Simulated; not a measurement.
Rb2S:
```yaml
crystal:
  lattice:
    - [0.00000, 3.88511, 3.88511]
    - [3.88511, 0.00000, 3.88511]
    - [3.88511, 3.88511, 0.00000]
  atoms:
    - { symbol: Rb, position: [0.75000, 0.75000, 0.75000] }
    - { symbol: Rb, position: [0.25000, 0.25000, 0.25000] }
    - { symbol: S, position: [0.00000, 0.00000, 0.00000] }
```

r²SCAN in a plane-wave PAW code gives a gap of 2.36 eV without spin–orbit coupling, maximum at X, minimum at Γ.

Q: What happens when spin–orbit coupling is switched on?

A: The gap hardly moves, to 2.36 eV; maximum at X, minimum at Γ.

Q: Give the electron effective mass with spin–orbit coupling.

A: 0.36 mₑ (isotropic).

Q: Give the hole effective mass with spin–orbit coupling.

A: 3.0 mₑ (isotropic).

Space group Fm-3m (anti-fluorite). The workflow started from a Materials Project entry (that database holds measured and hypothetical structures alike); the Crystallography Open Database files this formula in space group No. 225, but the cells were not matched. Whether it is the stable phase at ambient conditions was not checked. Symmetry was held in the r²SCAN relaxation; its stability against distortions is not shown here.

Potentials: the later of the program's two PAW sets.
